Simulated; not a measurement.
A run. Input:

Input:
```yaml
crystal:
  lattice:
    - [2.0246652379, 1.1689410201, 6.739451991]
    - [-2.0246652379, 1.1689410201, 6.739451991]
    - [0.0, -2.3378820403, 6.739451991]
  atoms:
    - { symbol: La, position: [0.7418433985, 0.7418433985, 0.7418433985] }
    - { symbol: La, position: [0.2581566015, 0.2581566015, 0.2581566015] }
    - { symbol: O, position: [0.6227233993, 0.6227233993, 0.6227233993] }
    - { symbol: O, position: [0.3772766007, 0.3772766007, 0.3772766007] }
    - { symbol: F, position: [0.8706505356, 0.8706505356, 0.8706505356] }
    - { symbol: F, position: [0.1293494644, 0.1293494644, 0.1293494644] }
kpoints:
  mp_grid: { grid: [8, 8, 8] }
hamiltonian:
  xc: r2scan
  pseudopotentials: { kind: paw }
scf:
  occupations: { method: gaussian, width: 0.01 }
relax:
  f_tol: 0.01
  max_steps: 60
  cell: { stress_tol: 0.015 }
output: { eigenvalues: true }
```

Output (shortened):

```
basis.fft_grid_basis auto: the FFT boxes are laid along the combinations [[1, 0, -1], [0, 1, -1], [0, 0, 1]] of the cell's own vectors, 4.049, 4.049 and 7.133 …
Pseudopotential: La, paw, valence charge 11
Pseudopotential: O, paw, valence charge 6
Pseudopotential: F, paw, valence charge 7
Functional definition: r2SCAN
Crystal: 6 atoms, lattice volume = 95.702 Å³
Basis set: ecut = 500 eV, 2443 PW (Γ), FFT grids on a1−a3, a2−a3, a3, exchange–correlation on 120×120×216 points (64 copies of the dense FFT grid, shifted against one another)
Bands: 30, of which v1, the nominal top of the filled ones, is band 24 counted from 1 (23 counted from 0)
Symmetry: 12 space group operations
Space group: R-3m (ITA 166), of the structure as read, at distance tolerance 4.6e-5 Å
k-points: 65 of 512
SCF iter   1: F=—  HF=-15299.851414 eV  |F-HF|=—  |Δ(HF+E_count)|=         —  Δρ=1.28e-2  dr2=1.92e-1  dr2_τ=2.01e-1  ethr=1.77e-3  ⟨swp⟩=7.4  Hψ=9507  notcnv=0
preconditioner: auto → Resta (q_TF=auto, 2.432 Å⁻¹)
SCF iter   2: F=—  HF=-15299.983705 eV  |F-HF|=—  |Δ(HF+E_count)|=   1.32e-1  Δρ=5.72e-3  dr2=1.74e-2  dr2_τ=5.18e-3  ethr=4.01e-4  ⟨swp⟩=5.0  Hψ=4750  notcnv=0  defer=88
SCF iter   3: F=—  HF=-15299.980051 eV  |F-HF|=—  |Δ(HF+E_count)|=   3.65e-3  Δρ=2.11e-3  dr2=3.53e-3  dr2_τ=3.62e-4  ethr=3.62e-5  ⟨swp⟩=5.3  Hψ=4400  notcnv=0  defer=89
SCF iter   4: F=—  HF=-15299.979436 eV  |F-HF|=—  |Δ(HF+E_count)|=   6.15e-4  Δρ=6.27e-4  dr2=2.50e-4  dr2_τ=4.51e-5  ethr=7.36e-6  ⟨swp⟩=5.7  Hψ=4577  notcnv=0  defer=90
SCF iter   5: F=—  HF=-15299.979460 eV  |F-HF|=—  |Δ(HF+E_count)|=   2.43e-5  Δρ=2.91e-4  dr2=5.11e-5  dr2_τ=6.65e-6  ethr=5.21e-7  ⟨swp⟩=2.5  Hψ=3552  notcnv=0  defer=88
SCF iter   6: F=—  HF=-15299.979465 eV  |F-HF|=—  |Δ(HF+E_count)|=   4.56e-6  Δρ=5.88e-5  dr2=3.04e-6  dr2_τ=2.22e-7  ethr=1.07e-7  ⟨swp⟩=2.0  Hψ=3684  notcnv=0  defer=88
SCF iter   7: F=—  HF=-15299.979466 eV  |F-HF|=—  |Δ(HF+E_count)|=   1.18e-6  Δρ=4.31e-5  dr2=1.89e-6  dr2_τ=1.03e-7  ethr=6.33e-9  ⟨swp⟩=2.0  Hψ=3423  notcnv=0  defer=88
SCF iter   8: F=—  HF=-15299.979466 eV  |F-HF|=—  |Δ(HF+E_count)|=   2.98e-7  Δρ=1.30e-5  dr2=1.72e-7  dr2_τ=3.22e-9  ethr=3.93e-9  ⟨swp⟩=2.0  Hψ=2864  notcnv=0  defer=88
SCF iter   9: F=-15299.979466 eV  HF=-15299.979466 eV  |F-HF|=2.64e-10  |Δ(HF+E_count)|=   2.78e-8  Δρ=1.22e-6  dr2=1.57e-9  dr2_τ=7.71e-11  ethr=2.08e-10  ⟨swp⟩=14.4  Hψ=10318  notcnv=0
SCF 1 converged in 9 iterations: F = -15299.979466 eV  dr2 = 1.57e-9
relax step   1: F+E_penalty+E_count = -15299.97946571 eV  Δ(F+E_penalty+E_count) = +0.000e0 eV  max|allowed force component| = 1.024e-2 eV/Å  Δτ_max = 0.0000 Å  P = -0.018 GPa  Ω = 95.702 Å³  (9 SCF iters, dr2 threshold 1.00e-7 eV, accepted)
Crystal: 6 atoms, lattice volume = 95.661 Å³
iter 1 solved again at ethr=9.90e-8 eV; its pass at ethr=3.10e-3 eV (dr2=4.75e-5 eV) is discarded
SCF iter   1: F=—  HF=-15299.979296 eV  |F-HF|=—  |Δ(HF+E_count)|=         —  Δρ=2.74e-4  dr2=4.46e-5  dr2_τ=9.78e-4  ethr=9.90e-8  ⟨swp⟩=3.2  Hψ=13690  notcnv=0
preconditioner: auto → Resta (q_TF=auto, 2.432 Å⁻¹)
SCF iter   2: F=—  HF=-15299.979347 eV  |F-HF|=—  |Δ(HF+E_count)|=   5.06e-5  Δρ=1.29e-4  dr2=1.03e-5  dr2_τ=8.18e-7  ethr=9.29e-8  ⟨swp⟩=2.0  Hψ=3575  notcnv=0
SCF iter   3: F=—  HF=-15299.979345 eV  |F-HF|=—  |Δ(HF+E_count)|=   1.63e-6  Δρ=4.47e-5  dr2=1.65e-6  dr2_τ=1.94e-7  ethr=2.14e-8  ⟨swp⟩=2.0  Hψ=3510  notcnv=0
SCF iter   4: F=—  HF=-15299.979346 eV  |F-HF|=—  |Δ(HF+E_count)|=   1.18e-6  Δρ=1.94e-5  dr2=3.45e-7  dr2_τ=4.32e-8  ethr=3.44e-9  ⟨swp⟩=2.0  Hψ=3250  notcnv=0
SCF iter   5: F=—  HF=-15299.979346 eV  |F-HF|=—  |Δ(HF+E_count)|=   5.41e-8  Δρ=5.97e-6  dr2=4.16e-8  dr2_τ=2.88e-9  ethr=7.18e-10  ⟨swp⟩=2.0  Hψ=3254  notcnv=0
SCF iter   6: F=—  HF=-15299.979346 eV  |F-HF|=—  |Δ(HF+E_count)|=   2.15e-8  Δρ=4.42e-6  dr2=1.19e-8  dr2_τ=1.24e-9  ethr=8.68e-11  ⟨swp⟩=2.0  Hψ=3380  notcnv=0
SCF iter   7: F=-15299.979346 eV  HF=-15299.979346 eV  |F-HF|=6.84e-10  |Δ(HF+E_count)|=   1.43e-9  Δρ=9.81e-7  dr2=7.00e-10  dr2_τ=4.68e-11  ethr=1.37e-11  ⟨swp⟩=5.3  Hψ=7739  notcnv=0
SCF 2 converged in 7 iterations: F = -15299.979346 eV  dr2 = 7.00e-10
relax step   2: F+E_penalty+E_count = -15299.97934625 eV  Δ(F+E_penalty+E_count) = +1.195e-4 eV  max|allowed force component| = 4.957e-2 eV/Å  Δτ_max = 0.0034 Å  P = +0.008 GPa  Ω = 95.661 Å³  energy of the carried Pulay correction = +2.389e-5 eV  (7 SCF …
Crystal: 6 atoms, lattice volume = 95.685 Å³
iter 1 solved again at ethr=7.07e-8 eV; its pass at ethr=3.10e-3 eV (dr2=3.39e-5 eV) is discarded
SCF iter   1: F=—  HF=-15299.979463 eV  |F-HF|=—  |Δ(HF+E_count)|=         —  Δρ=2.17e-4  dr2=3.24e-5  dr2_τ=5.14e-4  ethr=7.07e-8  ⟨swp⟩=4.0  Hψ=14219  notcnv=0
preconditioner: auto → Resta (q_TF=auto, 2.432 Å⁻¹)
SCF iter   2: F=—  HF=-15299.979490 eV  |F-HF|=—  |Δ(HF+E_count)|=   2.72e-5  Δρ=1.01e-4  dr2=6.31e-6  dr2_τ=5.24e-7  ethr=6.76e-8  ⟨swp⟩=2.0  Hψ=3322  notcnv=0
SCF iter   3: F=—  HF=-15299.979489 eV  |F-HF|=—  |Δ(HF+E_count)|=   1.81e-6  Δρ=3.76e-5  dr2=1.13e-6  dr2_τ=1.42e-7  ethr=1.32e-8  ⟨swp⟩=3.0  Hψ=3529  notcnv=0
SCF iter   4: F=—  HF=-15299.979489 eV  |F-HF|=—  |Δ(HF+E_count)|=   4.53e-7  Δρ=1.45e-5  dr2=2.03e-7  dr2_τ=2.55e-8  ethr=2.35e-9  ⟨swp⟩=2.0  Hψ=3315  notcnv=0
SCF iter   5: F=—  HF=-15299.979489 eV  |F-HF|=—  |Δ(HF+E_count)|=   5.23e-8  Δρ=3.90e-6  dr2=2.13e-8  dr2_τ=1.29e-9  ethr=4.24e-10  ⟨swp⟩=2.0  Hψ=3294  notcnv=0
SCF iter   6: F=—  HF=-15299.979489 eV  |F-HF|=—  |Δ(HF+E_count)|=   1.02e-8  Δρ=2.36e-6  dr2=3.41e-9  dr2_τ=3.08e-10  ethr=4.43e-11  ⟨swp⟩=2.0  Hψ=3241  notcnv=0
SCF iter   7: F=—  HF=-15299.979489 eV  |F-HF|=—  |Δ(HF+E_count)|=  1.46e-11  Δρ=7.20e-7  dr2=4.05e-10  dr2_τ=2.72e-11  ethr=7.10e-12  ⟨swp⟩=2.0  Hψ=3251  notcnv=0
SCF iter   8: F=—  HF=-15299.979489 eV  |F-HF|=—  |Δ(HF+E_count)|=  2.24e-10  Δρ=1.17e-7  dr2=1.64e-11  dr2_τ=8.71e-13  ethr=1.00e-12  ⟨swp⟩=2.0  Hψ=3427  notcnv=0
SCF iter   9: F=-15299.979489 eV  HF=-15299.979489 eV  |F-HF|=1.64e-11  |Δ(HF+E_count)|=  1.82e-12  Δρ=2.47e-8  dr2=5.92e-13  dr2_τ=3.01e-14  ethr=1.00e-12  ⟨swp⟩=5.6  Hψ=8871  notcnv=0
the search or the solves at the SCF's close seem to have found levels that the self-consistency loop had missed (the run counts 1) …
SCF 3 converged in 9 iterations: F = -15299.979489 eV  dr2 = 5.92e-13
relax step   3: F+E_penalty+E_count = -15299.97948906 eV  Δ(F+E_penalty+E_count) = -2.335e-5 eV  max|allowed force component| = 1.066e-3 eV/Å  Δτ_max = 0.0009 Å  P = +0.001 GPa  Ω = 95.685 Å³  energy of the carried Pulay correction = +9.753e-6 eV  (9 SCF iters, accepted)
Crystal: 6 atoms, lattice volume = 95.685 Å³
iter 1 solved again at ethr=9.14e-9 eV; its pass at ethr=3.10e-3 eV (dr2=4.39e-6 eV) is discarded
SCF iter   1: F=—  HF=-15299.979477 eV  |F-HF|=—  |Δ(HF+E_count)|=         —  Δρ=1.14e-6  dr2=1.33e-10  dr2_τ=5.99e-10  ethr=9.14e-9  ⟨swp⟩=4.9  Hψ=16917  notcnv=0
preconditioner: auto → Resta (q_TF=auto, 2.432 Å⁻¹)
SCF iter   2: F=—  HF=-15299.979477 eV  |F-HF|=—  |Δ(HF+E_count)|=  8.66e-10  Δρ=6.02e-7  dr2=3.65e-11  dr2_τ=5.84e-11  ethr=1.00e-12  ⟨swp⟩=3.2  Hψ=4123  notcnv=0
SCF iter   3: F=-15299.979477 eV  HF=-15299.979477 eV  |F-HF|=0.00e0  |Δ(HF+E_count)|=  1.00e-10  Δρ=1.23e-7  dr2=2.76e-12  dr2_τ=3.45e-12  ethr=1.00e-12  ⟨swp⟩=7.5  Hψ=10451  notcnv=0
SCF 4 converged in 3 iterations: F = -15299.979477 eV  dr2 = 2.76e-12
relax step   4: F+E_penalty+E_count = -15299.97947662 eV  Δ(F+E_penalty+E_count) = +1.245e-5 eV  max|allowed force component| = 1.062e-3 eV/Å  Δτ_max = 0.0000 Å  P = +0.001 GPa  Ω = 95.685 Å³  stress off target by 2.65e-3 GPa  SCF on the basis re-selected at …
basis re-selected at this cell: Δ(F+E_penalty+E_count) = +1.245e-5 eV, ΔP = +0.000 GPa vs the last step
the relaxation is at rest under the 12 symmetry operations that the run kept from its start: a minimum is not shown …
SCF converged after 3 iterations
Stability not checked: this state was not tested for a lower state beside it, because too few of the mixer's solves of this state at the end of the SCF gave a …
Free energy (F): -15299.979477 eV
Harris-Foulkes:  -15299.979477 eV  (|F-HF|=0.00e0)
Internal energy: -15299.979477 eV  (E = F + TS)
E sigma→0 (E₀):  -15299.979477 eV
Fermi energy:    10.341807 eV
--- Per-component energies (eV) ---
  E_band       = -121.909029
  E_kinetic    = 1155.527018
  E_local      = -2444.209376  (includes V_loc(G=0)·N_el)
  E_nonlocal   = 429.525106
  E_hartree    = 899.800884
  E_xc         = -573.575402
  E_vxc        = -770.065645  (∫ρ·V_xc dr)
  E_paw        = -11602.054483  (= ΣΔE_a)
  E_vpaw       = -339.502229  (= ΣTr[D̂ρ^β])
  E_aug_tail   = 0.004075  (compensation charges beyond the density's cutoff)
  E_vtau       = 47.210247  (kinetic-family band-sum trace: ∫τ·v_τ [+ j·A + Jᵃ·Aᵃ] dr)
  E_ewald      = -3165.007659
  E_core_change = 0.010360  (= ΣΔE_core)
  E_smearing   =  0.000000  (= −TS)
  E_closure    = 0.000000  (closes the sum)
  Σ components = -15299.979477   (vs F -15299.979477, Δ=0.00e0)
  [band-id]    e_kinetic+e_local+e_nonlocal+2·e_hartree+e_vxc+e_vpaw+e_augmentation_tail+e_vtau = -121.909037   (vs E_band -121.909029, Δ=-7.50e-6)
--- Forces (eV/Å), atoms counted from 1 ---
  atom   1  La     0.00000000     0.00000000    -0.00002309
  atom   2  La     0.00000000     0.00000000     0.00002309
  atom   3  O      0.00000000     0.00000000     0.00004212
  atom   4  O      0.00000000     0.00000000    -0.00004212
  atom   5  F      0.00000000     0.00000000     0.00106198
  atom   6  F      0.00000000     0.00000000    -0.00106198
  max |Σ_I F_I| component: 2.17e-19 eV/Å
--- Stress (GPa, compression-positive) ---
       -0.000116       0.000000       0.000000
        0.000000      -0.000116       0.000000
        0.000000       0.000000       0.002650
  P = ⅓ Tr σ = 0.0008 GPa (0.008 kbar)
--- Band table (eV; the first three rows and the last of 65) ---
  k-point 0: bands = ["-22.7296", "-22.5326", "-15.5314", "-15.1867", "-9.2839", "-8.3645", "-5.8058", "-5.8058", "-5.6060", "-5.6060", "-5.5865", "-4.8102", "3.3717", "3.5266", "3.5266", "4.1778", "4.1778", "4.5125", "6.6059", "6.6139", "6.6139", "6.7812", …
  k-point 1: bands = ["-22.7049", "-22.5218", "-15.5331", "-15.2161", "-9.3688", "-8.5799", "-5.8389", "-5.6692", "-5.6450", "-5.6196", "-5.5507", "-4.7329", "3.4223", "3.5784", "3.6538", "4.2731", "4.2844", "4.4378", "6.5089", "6.6049", "6.6567", "6.7626", …
  k-point 2: bands = ["-22.6413", "-22.4984", "-15.5356", "-15.2908", "-9.5510", "-9.0148", "-5.9163", "-5.7810", "-5.7371", "-5.5983", "-5.1714", "-4.5521", "3.5948", "3.6965", "3.8261", "4.3898", "4.4388", "4.4811", "6.2629", "6.6332", "6.7137", "6.9365", …
  k-point 64: bands = ["-22.6722", "-22.5936", "-15.5170", "-15.1869", "-9.3121", "-8.3670", "-5.7620", "-5.7620", "-5.6534", "-5.6534", "-5.4550", "-4.9530", "3.6294", "3.6535", "3.6535", "4.0867", "4.0867", "4.5396", "6.3147", "6.5818", "6.5818", "6.7402", …
--- Relaxed structure (3 steps of the walk, 2 accepted, 1 SCFs on fresh bases) ---
  F+E_penalty+E_count = -15299.97947662 eV   max|allowed force component| = 1.062e-3 eV/Å   (the final SCF, on the basis selected at the relaxed cell)
  cell:  # Å, volume = 95.6852 Å³
    - [2.0243248123892434, 1.1687444753434997, 6.740522114429513]
    - [-2.0243248123892434, 1.1687444753434997, 6.740522114429513]
    - [0.0, -2.337488950737008, 6.740522114420842]
  atoms:
    - { symbol: La, position: [0.7418599443142411, 0.7418599443142411, 0.7418599443142411] }
    - { symbol: La, position: [0.2581400556857591, 0.2581400556857591, 0.2581400556857591] }
    - { symbol: O, position: [0.6227692067490056, 0.6227692067490056, 0.6227692067490056] }
    - { symbol: O, position: [0.3772307932509944, 0.3772307932509944, 0.37723079325099446] }
    - { symbol: F, position: [0.8706365267264357, 0.8706365267264357, 0.8706365267264357] }
    - { symbol: F, position: [0.1293634732735646, 0.1293634732735646, 0.12936347327356462] }
```

Cost: about 4 core-minutes (a rough figure) on shared cores.

The workflow started from a Materials Project entry (that database holds measured and hypothetical structures alike); the Crystallography Open Database files this formula in space group No. 166, but the cells were not matched. Whether it is the stable phase at ambient conditions was not checked. Symmetry was held in the r²SCAN relaxation; whether a distortion lowers the energy is not shown. Scalar-relativistic: spin–orbit coupling is off unless named, which matters more the heavier the elements.

Potentials: the later of the program's two PAW sets.

The program is a plane-wave DFT code.
